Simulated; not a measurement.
BaCd₂As₂ in space group P-3m1 (No. 164; Ba on 1a, Cd on 2d, As on 2d) under volume change, r²SCAN in a plane-wave PAW code, shape and atoms relaxed at each volume.

```tsv
V (Å³/atom)	E − E(relaxed) (meV/atom)	P (GPa)	gap on the k-mesh (eV)
25.211	41.7	5.85	0.94
26.042	17.5	3.57	0.87
26.873	4.1	1.63	0.79
27.704	0.0	0.00	0.72
28.535	3.7	-1.39	0.62
29.366	14.1	-2.57	0.53
30.197	30.0	-3.57	0.44
```

**Question.** What does a third-order Birch–Murnaghan fit give for V₀, B₀ and B′?

**Answer.** V₀ = 27.70 Å³/atom, B₀ = 50.2 GPa, B′ = 4.5.

**Question.** How does the gap respond to pressure near equilibrium?

**Answer.** dE_g/d ln V ≈ -2.8 eV, so dE_g/dP = −(dE_g/d ln V)/B₀ ≈ 57 meV/GPa (for the gap sampled on this mesh).

The workflow started from a Materials Project entry (that database holds measured and hypothetical structures alike); the Crystallography Open Database copy checked does not list it. Whether it is the stable phase at ambient conditions was not checked. The cell was relaxed with r²SCAN under the symmetry of its start; its stability against distortions is not shown here. Scalar-relativistic: spin–orbit coupling is off unless named, which matters more the heavier the elements.

Potentials: the later of the program's two PAW sets.
